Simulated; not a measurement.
MnSi:
```xyz
8
Lattice="4.5186 0.0000 0.0000 0.0000 4.5186 0.0000 0.0000 0.0000 4.5186" Properties=species:S:1:pos:R:3 pbc="T T T"
Mn     1.6430     0.6163     3.9023
Mn     0.6163     3.9023     1.6430
Mn     3.9023     1.6430     0.6163
Mn     2.8756     2.8756     2.8756
Si     2.9589     3.8190     0.6996
Si     3.8190     0.6996     2.9589
Si     0.6996     2.9589     3.8190
Si     1.5597     1.5597     1.5597
```
The run is spin-polarised; directions of the spins, atom by atom: ↑ ↑ ↑ ↑ 0 0 0 0.

Relaxed with PBE. Special points in fractions of this cell's reciprocal vectors: Γ (0.000, 0.000, 0.000); X (0.000, 0.500, 0.000); M (0.500, 0.500, 0.000); R (0.500, 0.500, 0.500); X1 (0.500, 0.000, 0.000).

List the band energies nearest the Fermi level at these points for plane-wave PAW PBE.

In eV from the Fermi level; about four levels below and three above (degenerate sets whole), none deeper than 8.9 eV; points with the same levels are listed once.

```tsv
k	below	above
Γ ↑	-0.38 -0.38 -0.38 -0.31 -0.31	0.78 0.78 0.78
X ↑	-0.62 -0.62 -0.12 -0.12	0.31 0.31 1.84 1.84
M ↑	-1.05 -1.05 -0.58 -0.58	0.77 0.77 1.32 1.32
R ↑	-0.70 -0.70 -0.70 -0.70	0.62 0.62 0.62 0.62
Γ ↓	-1.91 -1.91 -1.91 -1.42 -1.42 -1.42	0.67 0.67 0.67
X ↓	-1.20 -1.20 -0.42 -0.42	0.61 0.61 0.91 0.91
M ↓	-0.51 -0.51 -0.26 -0.26	0.61 0.61 1.47 1.47
R ↓	-1.89 -1.89 -1.89 -1.89	0.07 0.07 0.07 0.07
```

Space group P2_13. The cell was relaxed with PBE under the symmetry of its start. Magnetic state: ferromagnetic, chosen from 4 collinear starts compared on coarse meshes (ties went to the first, and starts can fall back to one state), not a proven ground state. Textbook magnetic order: helical.

Potentials: the earlier of the program's two PAW sets.
